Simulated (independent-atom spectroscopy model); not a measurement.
# Nb₄CoS₈: ion backscattering

Material: Nb₄CoS₈, density 4.867 g/cm³ (from a DFT-relaxed cell). Simulated ion backscattering from a thin film (Rutherford cross sections with L'Ecuyer screening, mean atomic weights, no energy loss or resonances); ideal resolution, and atoms about as light as the ion give no peak.

Input settings:

```yaml
task: "rbs"
elements: ["Nb", "Co", "S"]
counts: [4, 1, 8]
density: 4.867   # g/cm^3
ion: "He"
ion_energy: 2.0   # MeV
scattering_angle: 170   # deg
```

Conditions: 2 MeV ⁴He ions, scattering angle 170°.

| energy (keV) | assignment | relative intensity | kinematic factor | cross section (b/sr) |
| --- | --- | --- | --- | --- |
| 1215 | S | 29.8 | 0.6076 | 0.326 |
| 1527 | Co | 10.8 | 0.7634 | 0.947 |
| 1685 | Nb | 100.0 | 0.8427 | 2.19 |
